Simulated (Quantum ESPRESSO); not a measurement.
Quadrupole interaction in CaH2SO (changed cell)

```
CELL_PARAMETERS angstrom
      3.95729     0.00000     0.00000
     -1.97864     3.42711     0.00000
      0.00000     0.00000     5.45536
ATOMIC_POSITIONS crystal
  Ca 0.00000 0.00000 0.06806
  H  0.66667 0.33333 0.52397
  H  0.33333 0.66667 0.40867
  S  0.66667 0.33333 0.76995
  O  0.33333 0.66667 0.22936
```
The cell was made here from a computed Materials Project entry: one of 2 O replaced by S, cell and atoms relaxed (PBE without dispersion, pw.x of a modified build of Quantum ESPRESSO, symmetry kept). The parent is Ca(HO)2 in P-3m1; whether this form has been observed was not checked. The swapped cell is a model, not a known phase. Stability against distortions was not tested.

Principal values are ordered |Vxx| ≤ |Vyy| ≤ |Vzz|, η = (Vxx − Vyy)/Vzz, and C_Q = eQVzz/h is given by its size. Cores are frozen. Against all-electron runs on small test molecules, this scheme's |Vzz| missed by −3 to +1 % on H, −3 % on S, −2 to +6 % on O. Ca had no test against all-electron runs.

Quadrupole moments taken as inputs (sizes, barn, from the tables of PySCF and pymatgen): ⁴³Ca 0.0408, ²H 0.00286, ³³S 0.0678, ¹⁷O 0.0256.

What do the calculations give at each independent site (field gradients by the PAW reconstruction of the field gradient on a scalar-relativistic PBE ground state (Quantum ESPRESSO, JTH datasets), 30 Ha, k-mesh 7×7×5 through Γ)?


| site | site symmetry | Vzz (10²¹ V/m²) | η_Q | ∣C_Q∣ (MHz) |
|---|---|---|---|---|
| Ca (atom 1) | 3m | 2.11 | 0.00 | 2.08 (⁴³Ca) |
| H1 (atom 2) | 3m | 2.26 | 0.00 | 0.16 (²H) |
| H2 (atom 3) | 3m | 4.06 | 0.00 | 0.28 (²H) |
| S (atom 4) | 3m | 18.61 | 0.00 | 30.5 (³³S) |
| O (atom 5) | 3m | 11.54 | 0.00 | 7.14 (¹⁷O) |
